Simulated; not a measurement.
LaB:
```cif
data_B4La4
_chemical_formula_sum 'La4 B4'
_space_group_name_H-M_alt 'Fm-3m'
_space_group_IT_number 225
_space_group_name_Hall '-F 4 2 3'
_cell_length_a 5.68801
_cell_length_b 5.68801
_cell_length_c 5.68801
_cell_angle_alpha 90.000
_cell_angle_beta 90.000
_cell_angle_gamma 90.000
loop_
_atom_site_label
_atom_site_type_symbol
_atom_site_symmetry_multiplicity
_atom_site_Wyckoff_symbol
_atom_site_fract_x
_atom_site_fract_y
_atom_site_fract_z
_atom_site_occupancy
La1 La 4 a 0.00000 0.00000 0.00000 1
B1 B 4 b 0.50000 0.50000 0.50000 1
```
(The calculation used a cell of 2 atoms; values per cell refer to that cell.)

A property workflow with DFT-r²SCAN with PAW potentials, all on one shared machine, so costs are rough. They are CPU times relative to one bare SCF run on the 12×12×12 mesh, and much of their spread comes from the meshes listed.

```csv
step,"k-mesh, cutoff",relative cost
first relaxation (coarse mesh),"8×8×8, 500 eV",…
final relaxation,"12×12×12, 500 eV",…
"SCF, bands and DOS","12×12×12, 500 eV",3
SCF and bands with spin–orbit coupling,"9×9×9, 600 eV",…
elastic tensor (finite strains),"26×26×26, 500 eV",100
Bader charges,"12×12×12, 500 eV",2
six volumes for the equation of state,"12×12×12, 500 eV",6
```

Question: Estimate the withheld costs.

Answer: 
- first relaxation (coarse mesh), relative cost: 3
- SCF and bands with spin–orbit coupling, relative cost: 8
- final relaxation, relative cost: 4

The start of the workflow was typed in or built on a structure type; neither database checked (COD, Materials Project) lists it. Its standing as an ambient phase is unchecked. Symmetry was held in the r²SCAN relaxation. At this level the phase is mechanically unstable. Its formation energy is also positive at this level, so the cell is best read as hypothetical. As this level gives no gap, shear constants depend on the k-mesh and smearing (Fermi–Dirac, 0.1 eV here). Scalar-relativistic: spin–orbit coupling is off unless named, which matters more the heavier the elements.

Potentials: the earlier of the program's two PAW sets. The files were generated under PBE; for other functionals the program regenerates the frozen cores, and for LDA and PBEsol the local potential too.
